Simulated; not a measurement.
## Settings compared: YIn₂BPtRh₃

Launch command:

```bash
dft run input.yaml --threads 1 --pin off --max-ram 2560MiB --backend cpu --events-out ev --progress --plain --runs-dir out
```

input.yaml:

```yaml
crystal:
  lattice:
    - [6.080825, 0.009066, -0.010144]
    - [-0.00641, -4.313893, 0.002248]
    - [-0.009424, -0.002953, 5.656364]
  atoms:
    - { symbol: Pt, position: [0.778271, 0.635596, 0.211895] }
    - { symbol: In, position: [0.029524, 0.14759, 0.21244] }
    - { symbol: In, position: [0.535172, 0.14284, 0.210535] }
    - { symbol: "Y", position: [0.005694, 0.738537, 0.633745] }
    - { symbol: Rh, position: [0.24977, 0.2262, 0.870311] }
    - { symbol: Rh, position: [0.503105, 0.741015, 0.631347] }
    - { symbol: Rh, position: [0.754893, 0.224483, 0.879744] }
    - { symbol: B, position: [0.506806, 0.237601, 0.633916] }
kpoints:
  mp_grid: { grid: [3, 4, 3], shift: [0.5, 0.5, 0.5] }
magnetization:
  spin_polarized: true
scf:
  occupations: { method: fermi_dirac }
hamiltonian:
  pseudopotentials: { kind: paw }
  xc: r2scan
basis:
  ecutwfc: 500
output:
  forces: true
  stress: true
  eigenvalues: true
```

Origin of the cell: two films stacked, so it need not be a known compound.

The smearing width isn't typed, so it takes its default of 0.1 eV.

Output of this run (shortened):

```
band count auto-derived: 69 (N_el = 109.0; filled up to band 55; 66 by the electrons, moments and atoms)
Pseudopotentials: kind: paw
Pseudopotential: Pt, paw, valence charge 18, recommended cutoff 500 eV (meta_gga), Pt.paw
Pseudopotential: In, paw, valence charge 13, recommended cutoff 500 eV (meta_gga), In.paw
Pseudopotential: Y, paw, valence charge 11, recommended cutoff 500 eV (meta_gga), Y.paw
Pseudopotential: Rh, paw, valence charge 17, recommended cutoff 500 eV (meta_gga), Rh.paw
Pseudopotential: B, paw, valence charge 3, recommended cutoff 500 eV (meta_gga), B.paw
Functional definition: r2SCAN
  exchange = r2scan_x(k0 = k0, k1 = k1, a1 = a1)
  correlation = r2scan_c
Crystal: 8 atoms, lattice volume = 148.377 Å³
[… 20 lines left out …]
Initial density: superposition of atomic densities (chi_scale 0.1, normalization cell, long waves kept (reshape's long-wave potential 0.01 eV rms))
Functional: x = r2scan, c = r2scan; τ floored in thin density (d = 2e-4 eV/Å³)
SCF iter   1: F=—  HF=-47029.827549 eV  Δρ=7.49e-2  dr2=6.19e1  dr2_τ=5.29e-1  dr2_m=0.00e0  M=0.000 μB ∫|m|=0.000 μB  defer=4
SCF iter   2: F=—  HF=-47023.222675 eV  Δρ=2.32e-2  dr2=5.16e0  dr2_τ=2.82e-1  dr2_m=0.00e0  M=0.000 μB ∫|m|=0.000 μB  defer=46
SCF iter   3: F=—  HF=-47023.124442 eV  Δρ=1.13e-2  dr2=1.30e0  dr2_τ=1.97e-2  dr2_m=0.00e0  M=0.000 μB ∫|m|=0.000 μB  defer=63
SCF iter   4: F=—  HF=-47017.290349 eV  Δρ=5.63e-2  dr2=3.01e0  dr2_τ=2.89e-1  dr2_m=2.86e0  M=7.073 μB ∫|m|=7.073 μB  defer=66
SCF iter   5: F=—  HF=-47021.942546 eV  Δρ=2.96e-2  dr2=5.31e-1  dr2_τ=1.15e-1  dr2_m=1.11e0  M=1.952 μB ∫|m|=2.058 μB  defer=134
[… 9 lines left out …]
SCF iter  15: F=—  HF=-47023.111376 eV  Δρ=5.39e-5  dr2=3.65e-5  dr2_τ=5.12e-7  dr2_m=0.00e0  M=0.000 μB ∫|m|=0.000 μB  defer=52
SCF iter  16: F=—  HF=-47023.111368 eV  Δρ=3.50e-5  dr2=1.09e-5  dr2_τ=2.29e-7  dr2_m=0.00e0  M=0.000 μB ∫|m|=0.000 μB  defer=52
SCF iter  17: F=—  HF=-47023.111368 eV  Δρ=1.02e-5  dr2=7.23e-7  dr2_τ=1.34e-8  dr2_m=0.00e0  M=0.000 μB ∫|m|=0.000 μB  defer=52
SCF iter  18: F=—  HF=-47023.111368 eV  Δρ=7.29e-6  dr2=4.92e-7  dr2_τ=9.64e-9  dr2_m=0.00e0  M=0.000 μB ∫|m|=0.000 μB  defer=52
SCF iter  19: F=-47023.111368 eV  HF=-47023.111368 eV  Δρ=1.92e-6  dr2=3.64e-8  dr2_τ=9.27e-10  dr2_m=0.00e0  M=0.000 μB ∫|m|=0.000 μB
SCF 1 converged in 19 iterations: F = -47023.111368 eV  dr2 = 3.64e-8
SCF converged after 19 iterations
Magnetization: 0.0000 μB (54.5000 up, 54.5000 down)
Absolute magnetization: 0.0000 μB (∫|ρ↑−ρ↓|)
Spin contamination: 0.0000 ħ² per cell (⟨S²⟩ above its minimum at these occupations)
Per-site moments (μB) at R_I (Å): [(0.0, 1.066543), (0.0, 0.981968), (0.0, 0.960567), (0.0, 1.150564), (0.0, 0.850056), (0.0, 0.883714), (0.0, 0.845256), (0.0, 0.845256)]
Free energy (F): -47023.111368 eV
Harris-Foulkes:  -47023.111368 eV  (|F-HF|=6.56e-9)
Internal energy: -47022.986827 eV  (E = F + TS)
E sigma→0 (E₀):  -47023.049097 eV
Entropy (-TS):   -0.124541 eV (-15.568 meV/atom)
Fermi energy:    14.280790 eV
--- Per-component energies (eV) ---
  E_band       = -998.749947
  E_kinetic    = 3211.362399
  E_local      = -12219.169524  (includes V_loc(G=0)·N_el)
  E_nonlocal   = 2074.058778
  E_hartree    = 4695.136063
  E_xc         = -1505.631130
  E_vxc        = -1763.671599  (∫ρ·V_xc dr)
  E_paw        = -31587.579967  (= ΣΔE_a)
  E_vpaw       = -1807.543786  (= ΣTr[D̂ρ^β])
  E_aug_tail   = 0.002068  (compensation charges beyond the density's cutoff)
  E_vtau       = 115.946809  (kinetic-family band-sum trace: ∫τ·v_τ [+ j·A + Jᵃ·Aᵃ] dr)
  E_ewald      = -11691.582838
  E_core_change = 0.417323  (= ΣΔE_core)
  E_smearing   = -0.124541  (= −TS)
[… 6 lines left out …]
  atom   4  Y      0.102520     0.893724     1.780174
  atom   5  Rh     1.293558    -0.650022    -3.412619
  atom   6  Rh     0.510611     0.032728    -0.119098
  atom   7  Rh     0.885161    -0.159467    -4.943166
  atom   8  B     -0.107693    -0.068343     0.417907
  max |Σ_I F_I| component: 7.32e-5 eV/Å
--- Stress (GPa, compression-positive) ---
        5.863737      -0.886017      -4.652876
       -0.886018       1.762995       2.726773
       -4.652877       2.726774      14.676748
  P = ⅓ Tr σ = 7.4345 GPa (74.345 kbar)
```

The same input was run again with these changes:

1. `hamiltonian.dispersion` default → d4; `hamiltonian.hubbard` default → { sites: [{ species: Pt, l: d, u_eff: 3.0 }], double_counting: fll }; `scf.occupations.method` fermi_dirac → methfessel_paxton; `scf.occupations.width` default → 0.15
2. `basis.xc_grid` default → 1; `hamiltonian.xc` r2scan → rpbe
3. `scf.n_extra_bands` default → 4
4. `basis.ecutwfc` 500 → "120 eV"; `scf.max_iter` default → 60

| run | end | SCF iterations | P (GPa) | max force component (eV/Å) | moment (μB) | ΔE(σ→0) (meV/atom) |
| --- | --- | --- | --- | --- | --- | --- |
| base | converged | 19 | 7.43 | 4.943 | 0.00 | 0 |
| 1 | converged | 20 | 6.20 | 5.034 | 0.00 | – |
| 2 | converged | 18 | 13.28 | 5.256 | 0.00 | – |
| 3 | converged | 19 | 7.43 | 4.943 | 0.00 | 0.00 |
| 4 | converged | 14 | -3.62 | 7.254 | 0.00 | 105919.11 |

Energies are compared only where functional, datasets, charge and starting cell are the same.

Not properties of the system: run 4 (a cutoff far too low).

Caveats of the base run: no moments, though an odd count or open d shells may carry them; no spin-orbit coupling, though heavy elements are present; spin is on but no moment was typed; the k mesh is coarse if the cell is a metal.

Run 2: forces of this functional can be a tenth off on datasets made under PBE.
Run 4: the cutoff lies below the datasets' advice.

Time of the base run: 290 s of wall time on 1 CPU thread(s) of a shared host, from the program's own first density.
